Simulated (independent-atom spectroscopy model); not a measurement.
# X-ray reflectivity of InP / Bi₂Se₃ / MgO

Simulated: specular X-ray reflectivity by Parratt recursion with Névot-Croce roughness and Henke factors; no beam divergence or background; θ is the grazing angle of incidence, not 2θ. Photon energy 10000 eV; layers from the top.

```tsv
layer	density (g/cm³)	thickness (nm)	roughness of its top (nm)
InP	4.14	29	0.59
Bi₂Se₃	5.92	5.61	0.14
MgO	3.58	substrate	0.21
```

```csv
θ (°),log₁₀ R
0.07,-0.02
0.09,-0.02
0.11,-0.03
0.13,-0.04
0.15,-0.05
0.17,-0.06
0.19,-0.08
0.21,-0.13
0.23,-0.45
0.25,-0.90
0.27,-0.88
0.29,-1.53
0.31,-1.75
0.33,-1.37
0.35,-1.50
0.37,-2.15
0.39,-2.57
0.41,-1.96
0.43,-1.89
0.45,-2.20
0.47,-2.98
0.49,-2.83
0.51,-2.42
0.53,-2.41
0.55,-2.71
0.57,-3.24
0.59,-3.18
0.61,-2.94
0.63,-2.95
0.65,-3.15
0.67,-3.33
0.69,-3.34
0.71,-3.38
0.73,-3.56
0.75,-3.64
0.77,-3.48
0.79,-3.40
0.81,-3.55
0.83,-4.04
0.85,-4.33
0.87,-3.74
0.89,-3.52
0.91,-3.60
0.93,-4.05
0.95,-5.42
0.97,-4.18
0.99,-3.77
1.01,-3.75
1.03,-4.04
1.05,-4.98
```

The reflectivity stays below one half from 0.23° on. Away from its ends the grid shows 8 minima deeper than 0.02 in log₁₀ R, and log₁₀ R is -5.0 at 1.05°.
